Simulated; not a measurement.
CmAu, relaxed from a CuAu-type start to space group Pm-3m (read at 0.02 Å)

The computed numbers are results of PBE+U (U_eff = 4 eV on Cm 5f), scalar-relativistic (collinear spin) in a plane-wave PAW code at 420 eV, 8×8×4 k-mesh, Gaussian smearing of 0.05 eV. The datasets are the program's generated set soft_2.

```
CELL_PARAMETERS angstrom
3.68353 0.00000 0.00000
0.00000 3.68353 3.68365
0.00000 0.00000 7.36729
ATOMIC_POSITIONS crystal
Cm 0.00000 0.00000 0.00000
Au 0.50000 0.50000 0.00000
Cm 0.00000 0.00000 0.50000
Au 0.50000 0.50000 0.50000
```

The structure was built from a prototype; whether the compound forms in it isn't claimed.

Magnetic state: antiferromagnetic, site spin moments Cm 7.03, -7.03 μB.

The cell is relaxed to zero pressure at this level.

Path: Γ–X–M–Γ–R–X | R–M, with Γ = (0.000, 0.000, 0.000), X = (0.000, 0.500, 0.000), M = (0.500, 0.500, 0.000), R = (0.500, 1.000, 1.000) in reciprocal vectors of the calculation's cell.

The run's cell is 2 times the crystal's primitive cell, to hold the magnetic order, so the bands are folded.

Bands as a text map, energy in eV from the Fermi level (dashes), each leg drawn with the same width, + spin up, o spin down, # both:
```
  4.86 | ## ### ##    ##### # #   ##### ### ###    ##
  4.57 |   ##     ## #      #     #   ## #     ## #  
  4.29 |            ########   #  #    #         # ##
  4.00 |###            ## # ###   #   # #      ## ## 
  3.71 | ##        #  ## #  #  ###     #          ###
  3.43 |  #          #  #  #  #####                  
  3.14 |   #      # #     #     #     ## #     ###   
  2.86 |   ##            ###     # # # ##    ##      
  2.57 |    #    # #    #      #### #   # # #   ##   
  2.29 |################################ ############
  2.00 |#############################################
  1.71 |###  #      ## ###  #####    #####   ## ###  
  1.43 |      ######## ##  #    ##### ##  ######## # 
  1.14 |  ####### ### #  ##    ##       # ##   # ####
  0.86 |### #        #############     # #      #   #
  0.57 |#### #  ###    #   #####  ##    # #    #   # 
  0.29 |   #  ##     ####  #   ### # ## ## #  #   ###
  0.00 |-#--##---#---#---##-#---##--##------###---#--
 -0.29 |    # ###   #  #      #        #  ## #   ##  
 -0.57 |  #             ##     #    #  ##   #        
 -0.86 |            #   #  #      #             #    
 -1.14 |           #              #   #  #       #   
 -1.43 |   # #           ##        #  ##       #     
 -1.71 |           #               # #  #     #      
 -2.00 |          #                 #       ##  #    
 -2.29 |    # #                    # #    #   #      
 -2.57 |          #                #     #     #     
 -2.86 |     #####                  # #   ##### ###  
        Γ      X      M      Γ      R      XR       M
```

(1) By these bands, is it a metal or an insulator, and if it has a gap, where are the band edges on this path?

Answer:

(1) A metal: bands cross the Fermi level.

Spin–orbit coupling, which matters for such heavy elements, is left out. The run wasn't fully tested for a lower electronic state. Site moments are of spin, integrated over atomic spheres.

Time and hardware: the run behind this (4 atoms in its input, 2 SCF iterations) took 3.2 min (wall time) on 2 threads (processor not recorded). The program was a development build.
